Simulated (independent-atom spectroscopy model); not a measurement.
## Eu₂ZrNbO₆: X-ray fluorescence

Material: Eu₂ZrNbO₆, density 6.854 g/cm³ (from a DFT-relaxed cell). Calculated with the Sherman equation for a thick sample under monochromatic light: primary fluorescence only, ideal detector. Only a fixed set of main lines is modelled (Kα, Kβ; from Sc Lℓ, Lη, Lα, Lβ1-4,6,15, Lγ1-3; from Gd Mα and Mβ, which are rough), and Siegbahn partners within 80 eV are merged at their weighted mean. Lines under 1 keV or 0.3 % are left out.

Conditions: 15 keV photons, incidence 45°, take-off 45° from the surface.

| energy (keV) | assignment | relative intensity | depth (μm) |
| --- | --- | --- | --- |
| 2.042 | Zr Lα1,2 | 0.31 | 0.51 |
| 2.166 | Nb Lα1,2 | 0.45 | 0.58 |
| 5.177 | Eu Lℓ | 3.2 | 2.8 |
| 5.817 | Eu Lη | 1.6 | 3.5 |
| 5.843 | Eu Lα1,2 | 100.0 | 3.6 |
| 6.438 | Eu Lβ4 | 11.6 | 4.4 |
| 6.457 | Eu Lβ1 | 73.7 | 4.4 |
| 6.571 | Eu Lβ3 | 17.4 | 4.5 |
| 6.617 | Eu Lβ6 | 1.2 | 4.6 |
| 6.844 | Eu Lβ2,15 | 23.0 | 4.9 |
| 7.484 | Eu Lγ1 | 10.3 | 3.5 |
| 7.784 | Eu Lγ2,3 | 4.9 | 3.2 |

The depth is the 1/e sampling depth of each line in this geometry.

**Question.** How do the shares of the listed intensity compare with the atomic fractions?

**Answer.** Eu: 99.7 % of the intensity, 20.0 % of the atoms; Nb: 0.2 % of the intensity, 10.0 % of the atoms; Zr: 0.1 % of the intensity, 10.0 % of the atoms. Excitation, fluorescence yield and absorption in the matrix differ from line to line. No peak is listed for O (not excited, outside the range or under the cut).
